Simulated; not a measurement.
Data:

CuI:
```xyz
8
Lattice="4.2589 0.0000 0.0000 0.0000 8.5178 0.0000 -4.2585 0.0000 6.0222" Properties=species:S:1:pos:R:3 pbc="T T T"
Cu     2.2903     3.1905     1.6122
Cu     0.1610     5.3273     4.6233
Cu     2.2788     7.4553     1.6184
Cu     0.1496     1.0625     4.6294
I      0.1579     3.1956     0.1081
I     -1.9713     5.3221     3.1192
I      0.1531     7.4521     0.1115
I     -1.9762     1.0657     3.1226
```

This is the r²SCAN-relaxed structure. x, y and z are the axes in which the lattice vectors are written.

Task: All from r²SCAN (plane waves, PAW), unless another level is named. Give the band gap.

Result: 1.67 eV (direct).

Task: Next, the hole effective mass, band 3 of 3 at the edge?

Result: 0.22 along x, 0.22 along y (mₑ).

Task: Predict the formation energy from the elements (no fitted shifts).

Result: -0.19 eV/atom.

Task: Predict the valence-band maximum.

Result: at Γ.

Space group Pc (nearly zinc blende). The cell lies within 0.08 Å of space group F-43m (zinc blende), so the lower symmetry may be a remainder of the relaxation. Symmetry was held in the r²SCAN relaxation. No spin polarisation was allowed. The references are the lowest solids computed at this level, not always the standard phases. Scalar-relativistic: spin–orbit coupling is off unless named, which matters more the heavier the elements.

Potentials: the later of the program's two PAW sets.
